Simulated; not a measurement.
# Birefringent crystals for wave plates and polarisers

A wave plate or polarising prism needs a large difference between the ordinary and extraordinary index, and a gap wide enough to pass the light.

α-quartz SiO2 serves as the reference. Wavelength 1064 nm, with the indices taken from ε∞; only gaps 0.6 eV or more above the photon energy were drawn.

Data:

Computed with a plane-wave PAW program. ε∞ across c, ε∞ along c: r²SCAN, linear response; gap: HSE06, on its own or a semilocal cell. Cells of the HSE06 gaps: the r²SCAN cell for Mg2ZnO3 (P-3m1, hP6), SiC (P6₃mc, hP16); its own cell for LiTaO3, LiNbO3, α-quartz SiO2, 4H-ZnO.

Model: n_o = √(ε∞ across c); n_e = √(ε∞ along c); Δn = n_e − n_o; zero-order plate = λ/(4|Δn|).

```tsv
crystal	ε∞ across c	ε∞ along c	E_g (eV)	n_o	n_e	Δn	quarter-wave plate (μm)
Mg2ZnO3 (P-3m1, hP6)	3.478	3.412	4.97	1.8649	1.8472	−0.0177	15
LiTaO3 (R3c)	4.615	4.656	5.40	2.1483	2.1578	0.0095	28
LiNbO3	4.985	4.732	5.13	2.2327	2.1753	−0.0574	4.6
α-quartz SiO2, reference	2.374	2.402	7.69	1.5408	1.5498	0.0090	30
SiC (P6₃mc, hP16)	6.537	6.701	2.65	2.5568	2.5886	0.0318	8.4
4H-ZnO	4.433	4.465	2.44	2.1055	2.1131	0.0076	35
```

Started from generated or typed cells, with no claim that the phase is known: 4H-ZnO. Not checked to be the ambient phase: SiC (P6₃mc, hP16). No claim is made that these are known or stable phases: Mg2ZnO3 (P-3m1, hP6). Spin–orbit coupling is left out unless named; in separate runs it moves the gap by LiTaO3 −0.12 eV (r²SCAN); it moves the gap of LiNbO3 by under 0.05 eV.

Worked example:

Worked for 4H-ZnO:

- n_o = √4.433 = 2.1055
- n_e = √4.465 = 2.1131
- Δn = 2.1131 − 2.1055 = 0.0076
- plate thickness: 1064 nm/(4 × |0.0076|) = 35 μm

Result:

Ranking by plate thickness, thinnest first: LiNbO3 (4.6 ± 0.73), SiC (P6₃mc, hP16) (8.4 ± 2.5), Mg2ZnO3 (P-3m1, hP6) (15 ± 5.7) ≈ LiTaO3 (28 ± 22) ≈ α-quartz SiO2 (30 ± 18) ≈ 4H-ZnO (35 ± 35). The ± follows from allowances picked for this note (ε∞ across c 0.5 %, ε∞ along c 0.5 %, 8 % for the model), carried to first order and added in quadrature; ≈ joins neighbours closer than their two ± added in quadrature. At the edge of that rule, so that a last digit could turn the call: Mg2ZnO3 (P-3m1, hP6) and SiC (P6₃mc, hP16). On this figure 2 of 5 candidates do clearly better than the reference.

Positive uniaxial (n_e over n_o): LiTaO3, α-quartz SiO2, SiC (P6₃mc, hP16), 4H-ZnO. Negative: Mg2ZnO3 (P-3m1, hP6), LiNbO3.

Caveats:

ε∞ is the long-wavelength electronic value; dispersion raises indices towards the gap. A plate needs the c axis in its plane, while layered crystals cleave across c. Where several phases of a formula are at hand, those over 0.1 eV/atom above the lowest were not drawn (by r²SCAN where it compared them, else by the largest value; a layered or molecular lowest phase counts only with a dispersion term); other phases could lie lower still. Crystals of Pb, Bi, Tl or Hg, those whose gap spin–orbit coupling moves by over 0.3 eV, and those of Te, I or Sb with no such test at hand were not drawn. Rows were sampled with a lean to familiar crystals, related or not, whatever their agreement with measurement; tables with many equal figures were not kept. Limits of the draw: |Δn| over 0.006; no unfamiliar magnets, and cubic perovskites only if shown or known to be stable. As a rule kept out of such tables: 4f compounds, open-shell compounds run without a Hubbard term, cells found unstable in the tests at hand, cells close to a higher symmetry, and runs set to a pressure or over 12 % in volume from the crystal's fullest run.
